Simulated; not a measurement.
BaTiO3 in space group P4mm (No. 99; Ti on 1b, Ba on 1a, O on 1b, O on 2c) at seven volumes, HSE06 (plane waves, PAW), shape and atoms relaxed at each. One row is withheld.

| V (Å³/atom) | P (GPa) |
|---|---|
| 11.747 | 14.90 |
| 12.134 | 8.49 |
| 12.521 | 3.63 |
| 12.909 | -0.01 |
| 13.296 | -2.45 |
| 13.683 | ? |
| 14.070 | -4.22 |

Problem. Fit the shown pressures and predict the withheld one.

Solution. P = (3/2)B₀(x^(7/2) − x^(5/2))[1 + (3/4)(B′ − 4)(x − 1)] with x = (V₀/V)^(2/3). Least squares on the six rows gives V₀ = 12.918 Å³/atom, B₀ = 92.6 GPa, B′ = 12.42. At V = 13.683, x = 0.9624 and P = -3.62 GPa. The run itself gave -3.86 GPa. The large B′ reflects a change of shape as well as compression: the cell goes from nearly cubic (a = 3.886, c = 3.889 Å) at the smallest volume to strongly tetragonal (a = 3.916, c = 4.587 Å) at the largest. B₀ and B′ are therefore effective values for this range, and a smooth equation of state follows the pressures only roughly.

The cell was relaxed with HSE06 under the symmetry of its start, which holds it in the tetragonal room-temperature phase; at low temperature BaTiO3 is rhombohedral. No spin polarisation was allowed. Scalar-relativistic: spin–orbit coupling is off unless named, which matters more the heavier the elements.

Potentials: the later of the program's two PAW sets.
